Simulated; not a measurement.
Relaxed TiS$_{2}$ (CdI2 type):

```yaml
crystal:
  lattice:
    - [3.36059, 0.00000, 0.00000]
    - [-1.68029, 2.91036, 0.00000]
    - [0.00000, 0.00000, 5.52244]
  atoms:
    - { symbol: Ti, position: [0.00000, 0.00000, 0.00000] }
    - { symbol: S, position: [0.33333, 0.66667, 0.25857] }
    - { symbol: S, position: [0.66667, 0.33333, 0.74143] }
```

In each cell atom 2 (S, nearest neighbour Ti at 2.409 Å; its periodic images, 3.4 Å or more away, move with it) moves by s·(0.577, 0.577, 0.577) (along Cartesian [111]), the rest being held.

The numbers are results of PBE-D3(BJ) (plane waves to 420 eV, PAW, scalar-relativistic), not measurements. k mesh 13×13×7 (Γ-centred), Fermi-Dirac smearing 0.05 eV. E stands for the smeared free energy. Left out: 2 of 11 points, with atoms too close for the PAW data. With partly filled bands, energies and forces of such displacements shift with the k mesh and the smearing. At this level the bands of TiS2 touch or barely overlap. TiS2 is run without spin polarisation. TiS2 was relaxed with its symmetry unable to fall. The zero of ΔE is the undisplaced structure. The last digit holds for this mesh only.

```tsv
s (Å)	ΔE (meV/cell)
-0.432	837.5
-0.288	333.0
-0.144	74.3
0.000	0.0
0.144	57.1
0.288	199.0
0.432	395.6
0.576	withheld
0.720	911.7
```

### Question
Fit a polynomial form (powers 2, 3, 4) to the given rows and predict ΔE at s = 0.576.

### Answer
Least squares on the 8 given rows: ΔE = (3076)·s² + (-2739)·s³ + (1261)·s⁴, in meV/cell with s in Å; root-mean-square residual 1.70 meV/cell. At 0.576 the fit gives 635.9 meV/cell; the calculation gives 634.6 meV/cell, so the interpolation is off by 1.3 (+0.2 %). The quadratic term alone would give 1020.5 meV/cell.

(A displaced cell: forces are minus the slopes of the energy, force constants its curvatures, and phonons follow from these.)
